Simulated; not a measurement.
BeF2 in space group P3_121 (No. 152; Be on 3a, F on 6c) at seven volumes, r²SCAN (plane waves, PAW), shape and atoms relaxed at each. One row is withheld.

```json
[
 {"V (Å³/atom)": "9.865", "P (GPa)": "?", "gap on the k-mesh (eV)": "?"},
 {"V (Å³/atom)": "10.191", "P (GPa)": "1.82", "gap on the k-mesh (eV)": "9.69"},
 {"V (Å³/atom)": "10.516", "P (GPa)": "0.80", "gap on the k-mesh (eV)": "9.55"},
 {"V (Å³/atom)": "10.841", "P (GPa)": "0.00", "gap on the k-mesh (eV)": "9.43"},
 {"V (Å³/atom)": "11.166", "P (GPa)": "-0.64", "gap on the k-mesh (eV)": "9.32"},
 {"V (Å³/atom)": "11.492", "P (GPa)": "-1.18", "gap on the k-mesh (eV)": "9.21"},
 {"V (Å³/atom)": "11.817", "P (GPa)": "-1.51", "gap on the k-mesh (eV)": "9.11"}
]
```

Question: Fit the shown pressures and predict the withheld one.

Answer: Third-order Birch–Murnaghan: P = (3/2)B₀(x^(7/2) − x^(5/2))[1 + (3/4)(B′ − 4)(x − 1)] with x = (V₀/V)^(2/3). Least squares on the six rows gives V₀ = 10.836 Å³/atom, B₀ = 24.01 GPa, B′ = 7.01. At V = 9.865, x = 1.0646 and P = 3.12 GPa. The run itself gave 3.07 GPa.

Question: Do the same for the gap.

Answer: A parabola in y = ln(V/V₀) gives E_g = 9.43 + (-4.0)y + (3)y² eV; at y = -0.0939 that is 9.83 eV. The run gave 9.84 eV.

The first step of the workflow began from a Materials Project structure, measured or hypothetical; the Crystallography Open Database files this formula in space group No. 152, but the cells were not matched. Whether it is the stable phase at ambient conditions was not checked. The cell was relaxed with r²SCAN under the symmetry of its start; its stability against distortions is not shown here.

Potentials: the earlier of the program's two PAW sets. The files were generated under PBE; for other functionals the program regenerates the frozen cores, and for LDA and PBEsol the local potential too.
